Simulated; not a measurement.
With DFT-PBE with PAW potentials, OsO2 in the rutile structure (P4_2/mnm) relaxes to a = 4.508 Å, c = 3.206 Å. Os has 6 nearest neighbours from 1.96 Å (octahedral); O has 3 nearest neighbours from 1.96 Å (trigonal planar). Its formation energy from the elements is -0.88 eV/atom, with no fitted shifts.

Electronic character: metallic (no gap).

The workflow started from a Materials Project entry (that database holds measured and hypothetical structures alike); the Crystallography Open Database files this formula in space group No. 136, but the cells were not matched. Its standing as an ambient phase is unchecked. The PBE relaxation kept the symmetry of its start; whether a distortion lowers the energy is not shown. No spin polarisation was allowed. The references are the lowest solids computed at this level, not always the standard phases (solids in place of the gases). Spin–orbit coupling is left out wherever it is not named.

Potentials: the later of the program's two PAW sets.
